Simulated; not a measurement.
Method: r²SCAN, scalar-relativistic; no spin polarisation; PAW, 600 eV, 8×8×8 k-mesh, Gaussian smearing of 0.05 eV; PAW files: the program's generated set soft_2.

The calculation on XBi, where X is one element, gave:

- Space group: Pm-3m (No. 221)
- Conventional cell: a = 4.181 Å, b = 4.181 Å, c = 4.181 Å, α = 90.00°, β = 90.00°, γ = 90.00°
- Volume: 36.55 Å³/atom
- Band gap: zero (metallic)
- Density of states at the Fermi level: 0.24 states/(eV·atom)
- Bader charges: X 1.60; Bi -1.60 e
- f electrons (orthogonalised atomic orbitals): X 0.43
- Formation energy from the elements (0 K, uncorrected): -0.99 eV/atom
- Bulk modulus (Birch–Murnaghan): 49 GPa
- Pressure derivative B0′: 4.0

Sites: X on 1a, Bi on 1b.

Question: Which element is X?
A. Ac
B. Pa
C. Th
D. Fr

Answer: A. X is Ac, so the compound is AcBi.

The cell came from substitution into a structure type; no database entry of this phase was matched, which doesn't show that none exists.

These numbers lack spin–orbit coupling.

Cost: 6 of the runs behind this (r2SCAN single point; inputs of 2 atoms) took 8.5 to 31 s of wall time each (median 9.2 s), on 2 threads (processor not recorded). The program was a development build.
